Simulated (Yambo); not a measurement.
Yambo run on GeSi (zinc blende, space group F-43m, No. 216) under isotropic strain of -3 % on all lattice vectors. The wavefunctions come from this Quantum ESPRESSO step (PBE, PseudoDojo stringent norm-conserving files, scalar-relativistic):

```
&CONTROL
  calculation = 'nscf'
  pseudo_dir = './pseudo'
  outdir = './out'
/
&SYSTEM
  ibrav = 0
  nat = 2
  ntyp = 2
  ecutwfc = 124.0
  ecutrho = 496.0
  occupations = 'fixed'
  force_symmorphic = .true.
  nbnd = 190
/
&ELECTRONS
  conv_thr = 2e-09
  diago_full_acc = .true.
  diago_thr_init = 1e-08
/
ATOMIC_SPECIES
Si 28.0850 Si.upf
Ge 72.6300 Ge.upf
CELL_PARAMETERS angstrom
  0.000000000000   2.686115924604   2.686115924604
  2.686115924604   0.000000000000   2.686115924604
  2.686115924604   2.686115924604   0.000000000000
ATOMIC_POSITIONS crystal
Si   0.000000000000   0.000000000000   0.000000000000
Ge   0.250000000000   0.250000000000   0.250000000000
K_POINTS automatic
4 4 4 0 0 0
```

Yambo input:

```
rim_cut
gw0
dyson
el_el_corr
HF_and_locXC
ppa
em1d
RandQpts= 1000000
RandGvec= 1 Ry
EXXRLvcs= 124 Ry
VXCRLvcs= 496 Ry
Chimod= "HARTREE"
% BndsRnXp
 5 | 189 |
%
NGsBlkXp= 15 Ry
% LongDrXp
 1.0 | 1.0 | 1.0 |
%
PPAPntXp= 27.2114 eV
% GbndRnge
 1 | 189 |
%
GTermKind= "BG"
DysSolver= "n"
ExtendOut
% QPkrange
 1 | 1 | 13 | 14 |
 3 | 3 | 13 | 14 |
 7 | 7 | 13 | 14 |
%
```

k points by index: 1 = Γ, 3 = L, 7 = X.

The o-*.qp file then holds:

```
#    K-point    Band    Eo [eV]    E [eV]    E-Eo [eV]    Vxc [eV]    Vnlxc [eV]    Sc|Eo [eV]    Sc|E [eV]    dSc/dw|Eo [eV]    Re(Z)    Im(Z)
#
    1    13    0.000000    -0.656075    -0.656075    -12.91522    -14.35143    0.608301    0.780130    -7.126117    0.792466    -0.001330
    1    14    2.565822    2.528209    -0.037613    -11.11244    -6.814954    -4.345104    -4.335103    -7.257648    0.789442    -0.001424
    3    13    -1.436246    -2.144255    -0.708009    -12.36353    -14.35232    1.087723    1.280779    -7.418981    0.785764    -0.001420
    3    14    1.217346    1.183927    -0.033419    -11.76548    -7.586608    -4.220890    -4.212287    -7.027675    0.794745    -0.001359
    7    13    -3.285852    -4.056492    -0.770640    -11.63226    -14.36113    1.735735    1.958227    -7.855028    0.775993    -0.001536
    7    14    0.429719    0.285019    -0.144700    -9.995964    -6.199250    -3.977036    -3.941415    -6.703575    0.802339    -0.001336
```
(The two width columns are left out.) Convergence of these settings isn't established.

Spin-orbit coupling is not included.

Geometry strained from the cell relaxed with PBEsol, atoms relaxed again.

The structure is a Materials Project entry; no match was found in the copy of COD used, and its stability was not checked.
